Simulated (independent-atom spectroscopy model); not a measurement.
# X-ray reflectivity of Sn / In₂O₃ / Bi₂Se₃ / SrTiO₃

Simulated: specular X-ray reflectivity by Parratt recursion with Névot-Croce roughness and Henke factors; no beam divergence or background; θ is the grazing angle of incidence, not 2θ. Photon energy 8047.8 eV; layers from the top.

```
 layer  density (g/cm³)  thickness (nm)  roughness of its top (nm)
    Sn             7.18            15.9                       0.89
 In₂O₃              7.1            18.2                       0.57
Bi₂Se₃             6.72            1.73                       0.58
SrTiO₃             5.12       substrate                       0.58
```

```tsv
θ (°)	log₁₀ R
0.08	-0.02
0.11	-0.03
0.14	-0.04
0.17	-0.05
0.2	-0.07
0.23	-0.08
0.26	-0.11
0.29	-0.14
0.32	-0.19
0.35	-0.34
0.38	-0.77
0.41	-0.90
0.44	-1.32
0.47	-1.36
0.5	-1.62
0.53	-1.97
0.56	-1.85
0.59	-1.99
0.62	-2.33
0.65	-2.29
0.68	-2.30
0.71	-2.63
0.74	-2.89
0.77	-2.73
0.8	-2.80
0.83	-3.11
0.86	-3.17
0.89	-3.06
0.92	-3.19
0.95	-3.56
0.98	-3.65
1.01	-3.53
1.04	-3.66
1.07	-3.94
1.1	-3.93
1.13	-3.84
1.16	-3.96
1.19	-4.26
1.22	-4.41
1.25	-4.37
1.28	-4.45
1.31	-4.66
1.34	-4.75
1.37	-4.68
1.4	-4.70
1.43	-4.86
1.46	-5.12
1.49	-5.28
1.52	-5.27
1.55	-5.33
1.58	-5.57
1.61	-5.71
1.64	-5.52
1.67	-5.45
1.7	-5.68
1.73	-6.24
1.76	-6.23
1.79	-5.97
1.82	-6.17
1.85	-7.10
```

The reflectivity stays below one half from 0.35° on. Away from its ends the grid shows 10 minima deeper than 0.02 in log₁₀ R, and log₁₀ R is -7.1 at 1.85°.
